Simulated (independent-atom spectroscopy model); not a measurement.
**Neutron scattering length density of MoPt₂**

Material: MoPt₂, density 18.216 g/cm³ (from a cell in the Crystallography Open Database). Computed from tabulated neutron scattering lengths and cross sections; absorption goes as the wavelength, and magnetic scattering is left out.

Input settings:

```yaml
task: "neutron"
elements: ["Mo", "Pt"]
counts: [1, 2]
density: 18.216   # g/cm^3
wavelength: 2.5   # A
hydrogen: "none present"
```

Wavelength 2.5 Å.

```
Scattering length density                                : 5.85 × 10⁻⁶ Å⁻²
Critical q                                               : 0.0171 Å⁻¹
Absorption coefficient                                   : 0.724 cm⁻¹
Incoherent coefficient                                   : 0.00677 cm⁻¹
N × coherent cross section (no crystal structure)        : 0.651 cm⁻¹
1/e length, absorption and incoherent                    : 13.7 mm
X-ray scattering length density at Cu Kα (rₑNΣf₁, Henke) : 121 × 10⁻⁶ Å⁻²
```
